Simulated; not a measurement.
Simulated powder pattern, Ag Kα, λ = 0.560885 Å (kinematic, ideal powder, no thermal factors, no anomalous dispersion; the 30 strongest lines at most, above 1 %, up to 2θ = 30°):

```
2θ (°)  d (Å)  I/Imax (%)
------  -----  ----------
10.66   3.019         3.6
12.31   2.615         100
17.45   1.849          73
21.41   1.510          26
24.77   1.307          12
27.75   1.169          33
```

The pattern belongs to a structure relaxed with PBE (plane waves, PAW).

Q: Which compound is it?
(A) MgS, rock salt
(B) BeS, zinc blende
(C) CdSe, zinc blende
(D) Tl, hcp (Mg type)

A: A, MgS, rock salt

Q: Give the lattice parameters.

A: a = 5.230 Å.

Space group Fm-3m (rock salt). The PBE relaxation kept the symmetry of its start; phonons on a q-mesh show no instability.

Potentials: the later of the program's two PAW sets.
